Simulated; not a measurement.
# Al₃Fe and its competing phases

Computed with an electronic-structure code, DFT PBE, scalar-relativistic, plane waves, PAW. All cells share a 420 eV cutoff and Γ-centred k meshes spaced about 0.3 Å⁻¹ or finer (0.25 for metals, 2π included). Spin is collinear in cells that carry moments; the others ran without spin or lost their moments.

Formation energies are uncorrected and refer to the elements' standard structures at the same level.

Temperature and zero-point effects are left out. The k mesh leaves some 4 meV/atom of noise in the energy of each metallic cell. Another magnetic order may lie lower.

The competitors are the elements and 6 reference phases of this chemical system (from databases or known types: Al13Fe4, Al3Fe, AlFe, AlFe2, AlFe3, AlFe4), relaxed at the same level; other known phases may be missing.

The candidate was reached from: a cell proposed by chemical analogy.

```
Al Fe
1.0
     6.27759    0.00000    0.00000
     0.00000    6.27759    0.00000
     0.00000    0.00000    6.34828
Al Fe
12 4
Direct
  0.50000 0.00000 0.50000
  0.00000 0.50000 0.50000
  0.34402 0.65598 0.23742
  0.34402 0.65598 0.76258
  0.65598 0.34402 0.76258
  0.65598 0.34402 0.23742
  0.00000 0.50000 0.00000
  0.50000 0.00000 0.00000
  0.84402 0.84402 0.26258
  0.15598 0.15598 0.26258
  0.84402 0.84402 0.73742
  0.15598 0.15598 0.73742
  0.15469 0.84530 0.50000
  0.84530 0.15469 0.50000
  0.34530 0.34530 0.00000
  0.65470 0.65470 0.00000
```

The lowest competing mixture at this composition:

```tsv
phase	space group	source	share of atoms	ΔE_f (eV/atom)
AlFe	Pm-3m (No. 221)	Materials Project	0.0556	-0.316
Al13Fe4	C2/m (No. 12)	Materials Project	0.9444	-0.322
```

**Question.** What are the hull's energy here, the candidate's formation energy and its margin?

**Answer.** The hull lies at -0.322 eV/atom, the weighted sum of the last column. The candidate has -0.322 eV/atom, which is level with it within the noise. The candidate matches no cell in the subsets of the Crystallography Open Database and the Materials Project at hand.
